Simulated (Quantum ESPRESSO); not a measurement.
## N2 (P2₁3) under strain

```xyz
8
Lattice="5.8151 0.0000 0.0000 0.0000 5.8151 0.0000 0.0000 0.0000 5.8151" Properties=species:S:1:pos:R:3 pbc="T T T"
N      0.3716     0.3716     0.3716
N      2.5360     5.4435     3.2791
N      3.2791     2.5360     5.4435
N      5.4435     3.2791     2.5360
N      5.5484     5.5484     5.5484
N      3.1742     0.2667     2.6409
N      2.6409     3.1742     0.2667
N      0.2667     2.6409     3.1742
```
Geometry: a computed entry of the Materials Project; it was not checked against measured cells. It is N2 in P2₁3; whether this form has been observed was not checked. Stability against distortions was not tested. Forces on the atoms reach 0.30 eV/Å at this level.

Isotropic strain: all lattice vectors are scaled together, so the volume changes by about three times as much; fractional positions kept.

Method: field gradients by PBE PAW (JTH datasets; density from pw.x of a modified build of Quantum ESPRESSO, gradients reconstructed from it by a script), 25 Ha, k-mesh 4×4×4 through Γ. Values are those of the named site's first atom. Cores are frozen. Against all-electron runs on small test molecules, this scheme's |Vzz| missed by under 1 % on N.

Unchanged cell: Vzz N1 (a.u.) = -1.193, Vzz N2 (a.u.) = -1.195.

How do these values move along the path (lattice scale factor: 0.98, 1.02)?


```
lattice scale factor  Vzz N1 (a.u.)  Vzz N2 (a.u.)
--------------------  -------------  -------------
0.98                         -1.233         -1.236
1                            -1.193         -1.195
1.02                         -1.151         -1.154
```
